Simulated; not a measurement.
Relaxed PbI2 (CdI2 type):

```xyz
3
Lattice="4.5593 0.0000 0.0000 -2.2796 3.9485 0.0000 0.0000 0.0000 6.9727" Properties=species:S:1:pos:R:3 pbc="T T T"
Pb     0.0000     0.0000     0.0000
I      0.0000     2.6323     1.8890
I      2.2796     1.3162     5.0836
```

Scan: atom 1 (Pb, nearest neighbour I at 3.240 Å; its periodic images, 4.6 Å or more away, move with it) is displaced along Cartesian [110], direction (0.707, 0.707, 0.000) in Cartesian axes, by s. The other atoms stay.

Method: PBE-D3(BJ) (plane waves to 420 eV, PAW, scalar-relativistic). k mesh 7×7×4 (Γ-centred), Fermi-Dirac smearing 0.05 eV. F∥ is the force on the atom along that direction. PbI2 was relaxed with its symmetry unable to fall. Spin-orbit coupling is left out, though I and Pb are heavy. The PAW data are the program's earlier set.

| s (Å) | F∥ (eV/Å) |
|---|---|
| -0.320 | 0.617 |
| -0.256 | 0.461 |
| -0.192 | 0.326 |
| -0.128 | 0.207 |
| -0.064 | 0.101 |
| 0.000 | 0.000 |
| 0.064 | -0.101 |
| 0.128 | -0.207 |
| 0.192 | -0.326 |
| 0.256 | -0.461 |
| 0.320 | -0.617 |

Problem. What is the force constant k = d²E/ds² of this move at s = 0?

Solution. 1.56 eV/Å². The forces along the line at the two nearest points give (0.101 − (-0.101)) / (2·0.064) = 1.58 eV/Å²; the next pair corrects for the finite step.

(A displaced cell: forces are minus the slopes of the energy, force constants its curvatures, and phonons follow from these.)
